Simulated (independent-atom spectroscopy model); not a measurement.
**Angle-resolved photoemission from 1.5 nm SiC on GaN**

Model calculation of the angle-resolved photoelectron peak ratio of a uniform film on a substrate, with effective attenuation lengths from TPP-2M inelastic mean free paths (nominal band gaps) corrected for elastic scattering by the single-scattering albedo, Dirac-Hartree-Slater cross sections, magic-angle geometry in the dipole approximation. Angles are from the surface normal. Film SiC (3.02 g/cm³) on GaN (6.15 g/cm³), photon energy 1486.7 eV, peaks C 1s (film) and Ga 2p3/2 (substrate).

Attenuation lengths: 2.36 nm for the film peak in the film, 0.887 nm for the substrate peak in the film and 0.707 nm in the substrate.

The ratio is R = R∞·[1 − exp(−d/(L_f cos θ))]/exp(−d/(L_s cos θ)), with L_f and L_s the first two lengths and R∞ = 0.1593 the ratio of the bulk signals, which holds the third.

```tsv
emission angle (°)	film/substrate ratio
0	0.407
10	0.422
20	0.474
30	0.584
40	0.817
45	1.03
50	1.39
55	2.04
```
